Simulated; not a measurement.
LiCu$_{2}$P$_{2}$ in space group I4/mmm (No. 139; P on 4e, Cu on 4d, Li on 2a) under volume change, DFT-PBE with PAW potentials, shape and atoms relaxed at each volume.

```csv
V (Å³/atom),E − E(relaxed) (meV/atom),P (GPa)
13.180,39.1,10.49
13.614,?,?
14.049,3.9,2.94
14.483,0.0,0.00
14.918,3.5,-2.49
15.352,13.1,-4.58
15.786,?,?
```

Task: Complete the blanks.

Result: 
- 13.614, E − E(relaxed) (meV/atom): 16.4
- 13.614, P (GPa): 6.39
- 15.786, E − E(relaxed) (meV/atom): 28.0
- 15.786, P (GPa): -6.35

Task: What does a third-order Birch–Murnaghan fit give for V₀, B₀ and B′?

Result: V₀ = 14.48 Å³/atom, B₀ = 89.7 GPa, B′ = 4.6.

The workflow started from an entry of the Crystallography Open Database (COD). Its standing as an ambient phase is unchecked. Symmetry was held in the PBE relaxation; its stability against distortions is not shown here. No spin polarisation was allowed.

Potentials: the later of the program's two PAW sets.
